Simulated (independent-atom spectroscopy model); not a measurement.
## X-ray fluorescence of EuMgSi

Material: EuMgSi, density 4.74 g/cm³ (from a DFT-relaxed cell). Calculated with the Sherman equation for a thick sample under monochromatic light: primary fluorescence only, ideal detector. Only a fixed set of main lines is modelled (Kα, Kβ; from Sc Lℓ, Lη, Lα, Lβ1-4,6,15, Lγ1-3; from Gd Mα and Mβ, which are rough), and Siegbahn partners within 80 eV are merged at their weighted mean. Lines under 1 keV or 0.3 % are left out.

Conditions: 40 keV photons, incidence 90°, take-off 30° from the surface.

| energy (keV) | assignment | relative intensity | depth (μm) |
| --- | --- | --- | --- |
| 5.177 | Eu Lℓ | 3.0 | 3.6 |
| 5.817 | Eu Lη | 1.7 | 4.9 |
| 5.843 | Eu Lα1,2 | 100.0 | 4.9 |
| 6.438 | Eu Lβ4 | 24.6 | 6.3 |
| 6.457 | Eu Lβ1 | 84.1 | 6.4 |
| 6.571 | Eu Lβ3 | 37.4 | 6.7 |
| 6.617 | Eu Lβ6 | 1.3 | 6.8 |
| 6.844 | Eu Lβ2,15 | 25.0 | 7.4 |
| 7.484 | Eu Lγ1 | 8.7 | 3.8 |
| 7.784 | Eu Lγ2,3 | 7.2 | 3.2 |

The depth is the 1/e sampling depth of each line in this geometry.

No peak is listed for Mg, Si: its lines are not excited, lie outside the range or fall under the cut.
